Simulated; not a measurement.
Starting cell, hypothetical WGe$_{2}$ (fluorite type, space group Fm-3m):

```
CELL_PARAMETERS angstrom
      0.00000     6.04841     6.04841
      3.02420     0.00000     3.02420
      3.02420     3.02420     0.00000
ATOMIC_POSITIONS crystal
  W  0.00000 0.00000 0.00000
  W  0.50000 0.00000 0.00000
  Ge 0.12500 0.25000 0.25000
  Ge 0.62500 0.25000 0.25000
  Ge 0.37500 0.75000 0.75000
  Ge 0.87500 0.75000 0.75000
```

A phonon eigenvector at L = (0.5, 0.0, 0.0) is frozen into this cell: atom i moves by Q times the vector below, so Q is the largest atomic displacement, in Å. The cell is held. (q is in reciprocal vectors of the primitive cell; the cell shown is doubled to hold the pattern.)

| atom | x | y | z |
|---|---|---|---|
| W1 | -0.533 | 0.533 | 0.533 |
| W2 | 0.533 | -0.533 | -0.533 |
| Ge3 | 0.577 | -0.577 | -0.577 |
| Ge4 | -0.577 | 0.577 | 0.577 |
| Ge5 | -0.577 | 0.577 | 0.577 |
| Ge6 | 0.577 | -0.577 | -0.577 |

The numbers are results of PBEsol (plane waves to 420 eV, PAW, scalar-relativistic), not measurements. k mesh 13×13×13 (Γ-centred), Fermi-Dirac smearing 0.05 eV. Energies are smeared free energies. With partly filled bands, energies and forces of such displacements shift with the k mesh and the smearing. Spin-orbit coupling is left out, though W is heavy. WGe2 is run without spin polarisation. WGe2 was placed on the fluorite prototype; in this space group it isn't among the measured cells at hand, so it is a hypothetical phase, unless it forms under other conditions. WGe2 was relaxed with its symmetry unable to fall. ΔE is measured from the undisplaced structure. The last digit holds for this mesh only.

| Q (Å) | ΔE (meV/cell) |
|---|---|
| -0.660 | 305.7 |
| -0.550 | -185.6 |
| -0.440 | -557.4 |
| -0.330 | -641.3 |
| -0.220 | -413.3 |
| -0.110 | -119.4 |
| 0.000 | 0.0 |
| 0.110 | -119.4 |
| 0.220 | -413.3 |
| 0.330 | -641.3 |
| 0.440 | -557.4 |
| 0.550 | -185.6 |
| 0.660 | 305.7 |

Task: Is this a single well or a double well?

Result: A double well: the undisplaced structure is a maximum between two minima.

Task: By a smooth curve, how deep is the well, measured from the undisplaced structure?

Result: 657 meV/cell, cell held fixed.

Task: By a smooth curve through the points, how far does the most displaced atom move to reach the deepest minimum?

Result: 0.36 Å from zero.

Task: What harmonic wavenumber does the curvature at Q = 0 give?

Result: About 96i cm⁻¹. By second differences, E″ = -20.62 eV/Å², M = Σ mᵢ|uᵢ|² = 603.8 u, ν̃ = 521.5·√(|E″|/M), imaginary since E″ < 0.

(A displaced cell: forces are minus the slopes of the energy, force constants its curvatures, and phonons follow from these.)
